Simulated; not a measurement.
La4Hf2O and its competing phases

These are results of an electronic-structure code, DFT PBE, scalar-relativistic, plane waves, PAW, not measurements. All cells share a 420 eV cutoff and Γ-centred k meshes spaced about 0.3 Å⁻¹ or finer (0.25 for metals, 2π included). No spin polarisation.

The zero of energy is the elements' standard structures at the same level (O₂ as a molecule); no fitted shifts are applied.

These are static total energies at zero pressure. Spin–orbit coupling, which can matter for Hf, is left out.

The competitors are the elements and 5 reference phases of this chemical system (from databases or known types: HfO2, La2Hf2O7, La2O3, LaO, LaO2), relaxed at the same level; other known phases may be missing.

The candidate was reached from: a cell proposed by chemical analogy.

```
La Hf O
1.0
     3.49986    0.00000    0.00000
     0.00000    3.49986    0.00000
     0.00000    0.00000   15.31311
La Hf O
4 2 1
Direct
  0.50000 0.50000 0.19085
  0.50000 0.50000 0.80915
  0.00000 0.00000 0.00000
  0.50000 0.50000 0.50000
  0.00000 0.00000 0.65403
  0.00000 0.00000 0.34597
  0.50000 0.50000 0.00000
```

The lowest competing mixture at this composition:

```
phase     space group   source  share of atoms  ΔE_f (eV/atom)
   La               -  element          0.4762           0.000
   Hf               -  element          0.2857         -0.0012
La2O3  Ia-3 (No. 206)      COD          0.2381          -3.419
```

The lowest database cell of Hf (-0.0012) lies slightly below the reference, hence the non-zero entry.

Q: What are the hull's energy here, the candidate's formation energy and its margin?

A: The hull lies at -0.814 eV/atom, the weighted sum of the last column. The candidate has -0.605 eV/atom, which is 0.21 eV/atom above it. The margin is far too high for a likely synthesis.
